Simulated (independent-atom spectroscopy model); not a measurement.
Calculated: specular X-ray reflectivity by Parratt recursion with Névot-Croce roughness and Henke factors; no beam divergence or background; θ is the grazing angle of incidence, not 2θ. Photon energy 10000 eV (λ = 1.2398 Å).

Question: A film of Au lies on Si (density 2.33 g/cm³, roughness 0.72 nm). What thickness, density and surface roughness give this curve?

(θ (°), log₁₀ R): (0.100, -0.02), (0.150, -0.03), (0.200, -0.04), (0.250, -0.06), (0.300, -0.09), (0.350, -0.14), (0.400, -0.26), (0.450, -0.51), (0.500, -1.04), (0.550, -2.16), (0.600, -2.14), (0.650, -1.77), (0.700, -1.78), (0.750, -2.01), (0.800, -2.45), (0.850, -3.26), (0.900, -3.91), (0.950, -3.16), (1.000, -2.97), (1.050, -3.00), (1.100, -3.21), (1.150, -3.60), (1.200, -4.31), (1.250, -5.44), (1.300, -4.47), (1.350, -4.19), (1.400, -4.17), (1.450, -4.31), (1.500, -4.62), (1.550, -5.16), (1.600, -6.27), (1.650, -6.11), (1.700, -5.55), (1.750, -5.43), (1.800, -5.50), (1.850, -5.73), (1.900, -6.13), (1.950, -6.83), (2.000, -8.45), (2.050, -7.20), (2.100, -6.88), (2.150, -6.85), (2.200, -7.00), (2.250, -7.30), (2.300, -7.79), (2.350, -8.70)

Answer: The curve was made with thickness 9.08 nm, density 16.64 g/cm³ and roughness 0.73 nm. In a fit the fringe spacing fixes the thickness, the fringe contrast, and the critical angle where the film's is the higher one, the density, and the decay at high angle the roughness. Three successive clear minima on this grid, from 1.25° to 2°, give λ/(2Δsin θ) ≈ 9.5 nm without a refraction correction.
